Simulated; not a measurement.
Level of theory: DFT PBEsol, scalar-relativistic, plane waves, PAW.

Cutoff 420 eV; k points 15×15×4 on the computed 4-atom cell (Γ-centred); Gaussian smearing, width 0.10 eV; no spin polarisation.

```xyz
4
Lattice="3.0849 0.0000 0.0000 -1.5425 2.6716 0.0000 0.0000 0.0000 10.1490" Properties=species:S:1:pos:R:3 pbc="T T T"
Y     1.5425    0.8905    8.8388
Y     0.0000    1.7811    1.3103
Be    0.0000    1.7811    6.2723
Be    1.5425    0.8905    3.8767
```

**Question.** Is this geometry at equilibrium? Which atom feels the largest force?

**Answer.** It isn't. Atom 2 (Y) feels (0.00, 0.00, 1.73) eV/Å, 1.734 eV/Å in size, and symmetry-related atoms feel the same size.

**Question.** Give all forces and the stress.

**Answer.**
```csv
atom,Fx,Fy,Fz
Y1,0.000,0.000,-1.734
Y2,0.000,0.000,1.734
Be3,0.000,0.000,-0.565
Be4,0.000,0.000,0.565
```
Stress (GPa, compression positive):
```
 2.55  0.00  0.00
 0.00  2.55  0.00
 0.00  0.00 -2.83
```

The PBEsol single point behind this (4 atoms in its input) took 9.3 s on one thread (processor not recorded). The command was `dft run input.yaml --threads 1 --pin off --max-ram 1331MiB --backend cpu --events-out ev --progress --plain --runs-dir out`. The program was a development build.
